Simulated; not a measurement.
A starting guess for Sc:

```xyz
2
Lattice="3.3100 0.0000 0.0000 -1.6550 2.8665 0.0000 0.0000 0.0000 5.2761" Properties=species:S:1:pos:R:3 pbc="T T T"
Sc     0.0000     1.9110     3.9571
Sc     1.6550     0.9555     1.3190
```

Question: What pressure does r²SCAN in a plane-wave PAW code find here?

Answer: -0.2 GPa.

Question: Cell and atoms are relaxed under the start's symmetry. What changes?

Answer: The volume shrinks by 0.5 % and the energy changes by -2 meV/atom; space group P6_3/mmc. Structure at the end of this first relaxation, on a coarse k-mesh:
```xyz
2
Lattice="3.3295 0.0000 0.0000 -1.6647 2.8834 0.0000 0.0000 0.0000 5.1893" Properties=species:S:1:pos:R:3 pbc="T T T"
Sc     0.0000     1.9223     3.8920
Sc     1.6647     0.9611     1.2973
```

The cell was relaxed with r²SCAN under the symmetry of its start. The run is not spin-polarised.

Potentials: the later of the program's two PAW sets.
